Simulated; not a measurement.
Defects and dopants in YbCuSb

Calculated with a plane-wave PAW code (scalar-relativistic, PAW set soft_2), not measured. The host crystal, relaxed (Kohn–Sham gap 0.00 eV):

```
Cu Sb Yb
1.0
     4.48725    0.00000    0.00000
    -2.24362    3.88607    0.00000
     0.00000    0.00000    7.71681
Cu Sb Yb
2 2 2
Direct
  0.66667 0.33333 0.47569
  0.33333 0.66667 0.97569
  0.33333 0.66667 0.51662
  0.66667 0.33333 0.01662
  0.00000 0.00000 0.25670
  0.00000 0.00000 0.75670
```

Atoms are relaxed in small periodic supercells at the host's cell. Formation energies are those of the neutral defect, with atoms from and to the elements' standard states and no corrections; they are left out where an element with a U changes, an open 4f shell is known to end too high at times, atoms moved far or the cell holds a carrier in a band. Distances are those to the atoms of the nearest element, out to 1.25 times the shortest (mean and range); atoms of other elements can lie among them. They are left out where the atom moved off its site or the cell is too small to hold the shell. Moments under 0.05 μB aren't shown.

```csv
defect,method,host atoms,formation energy (eV),"nearest element, host → defect (Å)",notes
H interstitial,PBE,18,–,–,a b
Sb interstitial,PBE,18,–,–,a b
Cu vacancy,PBE,18,?,?,–
```

Notes: a, most atoms moved far, the host may distort by itself; b, one start site alone, and another structure may lie lower.

Task: Fill in the withheld row.

Result: formation energy (eV): -0.15; nearest element, host → defect (Å): 3 Sb: 2.61 → 2.58.

Caveats: 4f shell without a U, which puts 4f levels too near the Fermi level; one start alone; small cells.

Wall time of the runs, where recorded: PBE single point (3 runs, 18 atoms), 12 to 18 s each; PBE cell relaxation (3 runs, 6 atoms), 61 to 72 s each; PBE relaxation (3 runs, 17 to 19 atoms), 2.8 to 9.4 min each. They ran on 8 threads of Arm Neoverse V1 or Arm Neoverse V2. Launch command: `dft run input.yaml --threads 8 --pin off --max-ram 14336MiB --backend cpu --events-out ev --progress --plain --runs-dir out`. This isn't a like-for-like benchmark. The machines were shared, so the times are rough. The program was a development build.
